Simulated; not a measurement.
Given:

NiO:
```xyz
4
Lattice="3.7168 0.0000 0.0000 0.0000 3.7168 0.0000 0.0000 0.0000 3.3224" Properties=species:S:1:pos:R:3 pbc="T T T"
Ni     1.8584     0.0000     0.4034
Ni     0.0000     1.8584     2.9190
O      0.0000     0.0000     0.0000
O      1.8584     1.8584     0.0000
```

This is the PBE-relaxed structure.

### Question
All from plane-wave PAW PBE, unless another level is named. Predict the electronic character.

### Answer
metallic (no gap).

### Question
And the formation energy from the elements (no fitted shifts)?

### Answer
-0.46 eV/atom.

### Question
Predict the density of states at the Fermi level.

### Answer
0.88 states/eV per atom (mean over ±0.08 eV).

Space group P4/nmm. The cell is a constructed one: a structure type filled with these elements; neither database checked (COD, Materials Project) lists it. It is not the phase usual at ambient conditions (space group No. 225). The PBE relaxation kept the symmetry of its start; its stability against distortions is not shown here. The workflow began spin-polarised and lost its moments. No Hubbard U is applied. The compound may be a true metal, but semilocal functionals without U, or a wrong spin order, can also close a gap. The references are the lowest solids computed at this level, not always the standard phases (solids in place of the gases).

Potentials: the later of the program's two PAW sets.
